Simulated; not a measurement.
Given:

Na2PdC2:
```
Na2PdC2
1.0
    4.51560     0.00000     0.00000
   -2.25780     3.91063     0.00000
    0.00000     0.00000     5.26110
Na Pd C
2 1 2
Direct
  0.33333   0.66667   0.72024
  0.66667   0.33333   0.27976
  0.00000   0.00000   0.00000
  0.00000   0.00000   0.62053
  0.00000   0.00000   0.37947
```

This is the PBE-relaxed structure.

Task: All from PBE (plane waves, PAW), unless another level is named. Estimate the formation energy from the elements (no fitted shifts).

Result: 0.024 eV/atom.

Task: Predict the weight of the valence-edge state by species (Voronoi cells).

Result: Pd 59 %, C 38 %, Na 2 %.

Task: What about the conduction-band minimum?

Result: at L (3 equivalent valleys).

Space group P-3m1. The first step of the workflow began from a Materials Project structure, measured or hypothetical; the Crystallography Open Database copy checked does not list it. Its standing as an ambient phase is unchecked. The PBE relaxation kept the symmetry of its start; whether a distortion lowers the energy is not shown. The run is not spin-polarised. The references are the lowest solids computed at this level, not always the standard phases. Scalar-relativistic: spin–orbit coupling is off unless named, which matters more the heavier the elements.

Potentials: the later of the program's two PAW sets.
